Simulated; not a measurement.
Trial structures of CsSrF3

CsSrF3 was placed in 7 structures, borrowed from other compounds or built from prototypes, and relaxed with PBEsol and then r2SCAN+rVV10, symmetry kept. Energies are static, from a final single point; gaps are the least over its mesh and special points. Simulated, non-magnetic, generated structures, which need not be known phases.

```json
{"start": "NaNbO3 type (No. 161)", "ends in": "R-3c", "volume (Å³/atom)": "21.01", "energy, r2SCAN+rVV10 (meV/atom)": "0", "gap, r2SCAN+rVV10 (eV)": "7.26", "shaken (PBEsol)": "not tested"}
{"start": "NaNbO3 type (No. 148)", "ends in": "R-3", "volume (Å³/atom)": "23.17", "energy, r2SCAN+rVV10 (meV/atom)": "61", "gap, r2SCAN+rVV10 (eV)": "6.51", "shaken (PBEsol)": "not tested"}
{"start": "KVCl3 type (No. 194)", "ends in": "P6_3/mmc", "volume (Å³/atom)": "23.13", "energy, r2SCAN+rVV10 (meV/atom)": "192", "gap, r2SCAN+rVV10 (eV)": "6.53", "shaken (PBEsol)": "not tested"}
{"start": "NaFeF3 type (No. 63)", "ends in": "Cmcm", "volume (Å³/atom)": "20.92", "energy, r2SCAN+rVV10 (meV/atom)": "46", "gap, r2SCAN+rVV10 (eV)": "7.22", "shaken (PBEsol)": "not tested"}
{"start": "cubic perovskite", "ends in": "Pm-3m", "volume (Å³/atom)": "21.22", "energy, r2SCAN+rVV10 (meV/atom)": "4", "gap, r2SCAN+rVV10 (eV)": "7.14", "shaken (PBEsol)": "returns (10 atoms)"}
{"start": "KNbO3 type (No. 160)", "ends in": "Pm-3m", "volume (Å³/atom)": "21.22", "energy, r2SCAN+rVV10 (meV/atom)": "4", "gap, r2SCAN+rVV10 (eV)": "7.14", "shaken (PBEsol)": "returns (10 atoms)"}
{"start": "CsInF3 type (No. 225)", "ends in": "Pm-3m", "volume (Å³/atom)": "21.21", "energy, r2SCAN+rVV10 (meV/atom)": "4", "gap, r2SCAN+rVV10 (eV)": "7.15", "shaken (PBEsol)": "not tested"}
```
Energies count from the lowest cell; the last column tells what a randomly displaced small cell does when relaxed without symmetry, which tests only the distortions that fit it.

The two lowest cells, from NaNbO3 type (No. 161) and KNbO3 type (No. 160), differ by 4 meV an atom, too little for a functional to decide. Other structures, not tried here, could lie lower.

The start from cubic perovskite, CsInF3 type (No. 225) relaxes into the same structure as KNbO3 type (No. 160).

The cells in order of energy (the first three):
- NaNbO3 type (No. 161): R-3c, 21.01 Å³ an atom. Around Cs lie 9 F at 3.03–3.33 Å; around Sr lie 6 F at 2.38 Å; around F lie 2 Sr at 2.38 Å and 3 Cs at 3.03–3.33 Å.
- KNbO3 type (No. 160): Pm-3m, 21.22 Å³ an atom. Cs has 12 F at 3.35 Å; Sr has 6 F at 2.37 Å; F has 2 Sr at 2.37 Å and 4 Cs at 3.35 Å.
- NaFeF3 type (No. 63): Cmcm, 20.92 Å³ an atom. Cs is surrounded by 8 F at 2.96–3.10 Å; Sr is surrounded by 6 F at 2.38–2.44 Å; F is surrounded by 2 Sr at 2.38 Å and 2 Cs at 2.96 Å; F is surrounded by 2 Sr at 2.44 Å and 3 Cs at 3.07–3.10 Å.

The lowest symmetric cell:
```
CELL_PARAMETERS angstrom
3.35688 1.93809 5.38330
-3.35688 1.93809 5.38330
0.00000 -3.87619 5.38330
ATOMIC_POSITIONS crystal
Cs 0.74425 0.74425 0.74425
Cs 0.24425 0.24425 0.24425
Sr 0.99432 0.99432 0.99432
Sr 0.49432 0.49432 0.49432
F 0.74428 0.29238 0.19627
F 0.19627 0.74428 0.29238
F 0.29238 0.19627 0.74428
F 0.79238 0.24428 0.69627
F 0.24428 0.69627 0.79238
F 0.69627 0.79238 0.24428
```

The runs are scalar-relativistic, without spin-orbit coupling.

Wall-clock times with 5 to 10 atoms in the input: r2SCAN+rVV10 single point (7 runs), 4.9 to 94 s each; PBEsol relaxation (9 runs), 3.1 s to 2.5 min each; r2SCAN+rVV10 relaxation (7 runs), 10 s to 5.5 min each. They ran on 2 to 4 threads of various AMD EPYC and Intel Xeon processors. Launch command of the longest: `dft run input.yaml --threads 4 --pin off --max-ram 4608MiB --backend cpu --events-out ev --progress --plain --runs-dir out`. Each time covers all that its run computed. The hosts were shared, so the times are rough. The program was a development build.
